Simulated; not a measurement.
Al$_{2}$O$_{3}$ (space group Cmc2_1)

```
Al2O3
1.0
    4.81736    -2.73388     0.00000
    4.81736     2.73388     0.00000
    0.00000     0.00000     4.88919
Al O
4 6
Cartesian
  8.01909  -0.88171   2.10758
  1.61562   0.88171   4.55217
  1.61562  -0.88171   2.10758
  8.01909   0.88171   4.55217
  4.81736  -1.53491   4.85138
  4.81736   1.53491   2.40679
  7.50475  -0.65408   0.42370
  2.12997   0.65408   2.86830
  2.12997  -0.65408   0.42370
  7.50475   0.65408   2.86830
```

Computed with LDA (plane waves to 420 eV, PAW, scalar-relativistic). Harmonic phonons by density-functional perturbation theory on a 6×6×6 k mesh, in cm⁻¹; i marks imaginary ones, q is in fractions of the reciprocal vectors of the cell shown, and the three acoustic modes at Γ are left out. The non-analytic (LO-TO) term is not included, so polar modes at Γ have their transverse values. Al2O3 was relaxed with its symmetry unable to fall. This structure of Al2O3 comes from the Materials Project and wasn't matched to a measured cell, so whether it has been observed is unchecked; the measured ambient cells at hand have space group No. 167.

Does any mode at Γ come out imaginary?

No imaginary mode at these points (lowest 153 cm⁻¹ at Γ); other wave vectors were not tested.

Predict the phonon wavenumbers at Γ.


```json
[
 {"q": "Γ", "wavenumbers (cm⁻¹)": "153, 160, 165, 201, 242, 259, 314, 315, 320, 354, 385, 398, 480, 534, 586, 608, 671, 703, 705, 710, 722, 739, 774, 775, 788, 1047, 1048"}
]
```
